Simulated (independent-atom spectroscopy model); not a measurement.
Simulated: specular X-ray reflectivity by Parratt recursion with Névot-Croce roughness and Henke factors; no beam divergence or background; θ is the grazing angle of incidence, not 2θ. Photon energy 10000 eV (λ = 1.2398 Å).

Question: A film of Sn lies on SiO₂ (density 2.2 g/cm³, roughness 0.31 nm). What thickness, density and surface roughness give this curve?

(θ (°), log₁₀ R): (0.090, -0.02), (0.130, -0.04), (0.170, -0.05), (0.210, -0.09), (0.250, -0.16), (0.290, -0.48), (0.330, -1.65), (0.370, -1.25), (0.410, -1.47), (0.450, -2.42), (0.490, -2.29), (0.530, -2.00), (0.570, -2.27), (0.610, -3.21), (0.650, -3.04), (0.690, -2.62), (0.730, -2.75), (0.770, -3.45), (0.810, -4.08), (0.850, -3.23), (0.890, -3.16), (0.930, -3.56), (0.970, -5.38), (1.010, -3.95), (1.050, -3.60), (1.090, -3.75), (1.130, -4.50), (1.170, -5.04), (1.210, -4.13), (1.250, -4.04), (1.290, -4.39), (1.330, -5.50), (1.370, -4.82), (1.410, -4.44), (1.450, -4.52), (1.490, -5.04), (1.530, -5.52), (1.570, -4.94), (1.610, -4.80), (1.650, -5.02), (1.690, -5.53), (1.730, -5.47), (1.770, -5.18), (1.810, -5.19), (1.850, -5.47), (1.890, -5.76), (1.930, -5.59), (1.970, -5.47), (2.010, -5.57), (2.050, -5.83)

Answer: The curve was made with thickness 19 nm, density 6.42 g/cm³ and roughness 0.67 nm. In a fit the fringe spacing fixes the thickness, the fringe contrast, and the critical angle where the film's is the higher one, the density, and the decay at high angle the roughness. Three successive clear minima on this grid, from 1.53° to 1.89°, give λ/(2Δsin θ) ≈ 20 nm without a refraction correction.
